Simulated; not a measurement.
Data:

Re2B:
```cif
data_B2Re4
_chemical_formula_sum 'B2 Re4'
_space_group_name_H-M_alt 'P63/mmc'
_space_group_IT_number 194
_space_group_name_Hall '-P 6c 2c'
_cell_length_a 4.13847
_cell_length_b 4.13847
_cell_length_c 4.86446
_cell_angle_alpha 90.000
_cell_angle_beta 90.000
_cell_angle_gamma 120.000
loop_
_atom_site_label
_atom_site_type_symbol
_atom_site_symmetry_multiplicity
_atom_site_Wyckoff_symbol
_atom_site_fract_x
_atom_site_fract_y
_atom_site_fract_z
_atom_site_occupancy
B1 B 2 c 0.33333 0.66667 0.25000 1
Re1 Re 2 a 0.00000 0.00000 0.00000 1
Re2 Re 2 d 0.66667 0.33333 0.25000 1
```

This is the PBEsol-relaxed structure.

Question: All from PBEsol (plane waves, PAW), unless another level is named. Estimate the electronic character.

Answer: metallic (no gap).

Question: Give the density of states at the Fermi level.

Answer: 0.65 states/eV per atom (mean over ±0.08 eV).

Question: Give the formation energy from the elements (no fitted shifts).

Answer: 0.58 eV/atom.

Space group P6_3/mmc. A made-up cell: these elements were put on the sites of a structure type; neither database checked (COD, Materials Project) lists it. Its standing as an ambient phase is unchecked. The PBEsol relaxation kept the symmetry of its start; its stability against distortions is not shown here. No spin polarisation was allowed. The references are the lowest solids computed at this level, not always the standard phases. Spin–orbit coupling is left out wherever it is not named.

Potentials: the earlier of the program's two PAW sets. The files were generated under PBE; for other functionals the program regenerates the frozen cores, and for LDA and PBEsol the local potential too.
